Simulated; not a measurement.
TiAl (L1₀ or tetragonal B2) was relaxed and computed twice (plane waves, PAW), once with PBE and once with PBEsol.

```json
[
 {"": "cell", "run 1": "a = b = 2.7945 Å, c = 4.0389 Å, α = β = γ = 90.00°", "run 2": "a = b = 2.8216 Å, c = 4.0772 Å, α = β = γ = 90.00°"},
 {"": "ΔH_f (eV/atom)", "run 1": "-0.40", "run 2": "-0.40"},
 {"": "B₀ by P(V) fit (GPa)", "run 1": "120", "run 2": "114"}
]
```

**Question.** Which run used which functional?

**Answer.** Run 1 is PBEsol, run 2 is PBE.

All cells were relaxed under the symmetry of their starts (and spin orders); stability against distortions was not tested throughout. Named crystals with no word on spin ran without spin polarisation.

Potentials: the earlier of the program's two PAW sets. The files were generated under PBE; for other functionals the program regenerates the frozen cores, and for LDA and PBEsol the local potential too.

The program is a plane-wave DFT code.

Formation energies count from the lowest solids of the elements computed at the same level, not from gases.
